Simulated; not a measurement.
hypothetical BeS (space group Pnma)

```
CELL_PARAMETERS angstrom
      8.96568     0.00000     0.00000
      0.00000     3.43426     0.00000
      0.00000     0.00000     5.78698
ATOMIC_POSITIONS crystal
  Be 0.73833 0.75000 0.48747
  Be 0.76167 0.25000 0.98747
  Be 0.26167 0.25000 0.51253
  Be 0.23833 0.75000 0.01253
  S  0.30102 0.75000 0.34409
  S  0.19898 0.25000 0.84409
  S  0.69898 0.25000 0.65591
  S  0.80102 0.75000 0.15591
```

Equation-of-state scan: isotropic scaling of the cell above, V₀ being its volume. The atoms relax within the cell's symmetry.

Method: PBE (plane waves to 420 eV, PAW, scalar-relativistic). k mesh 4×10×6 (Γ-centred), Fermi-Dirac smearing 0.05 eV. Compression counts positive. The relaxing atoms change the space group within the scan (Cmcm at V/V₀ = 1.100), so nothing is fitted. BeS started from a much denser Pnma cell and relaxed into separate sheets of three-coordinated atoms, stacked along a. PBE lacks dispersion, so the sheets' spacing and the stress along a aren't reliable. In this space group it isn't among the measured cells at hand, so it is a hypothetical phase, unless it forms under other conditions; the measured ambient cells at hand have space group No. 216. BeS was relaxed with its symmetry unable to fall.

At one point of the scan the stress tensor (GPa) is:

```
   0.11     0.00     0.00
   0.00     4.90     0.00
   0.00     0.00     0.25
```

### Question
Which point is it?
(A) V/V₀ = 0.920
(B) V/V₀ = 0.980
(C) V/V₀ = 0.960
(D) V/V₀ = 0.900

### Answer
D, V/V₀ = 0.900

(Under strain, the slope of the energy per volume gives the stress and its curvature an elastic modulus.)
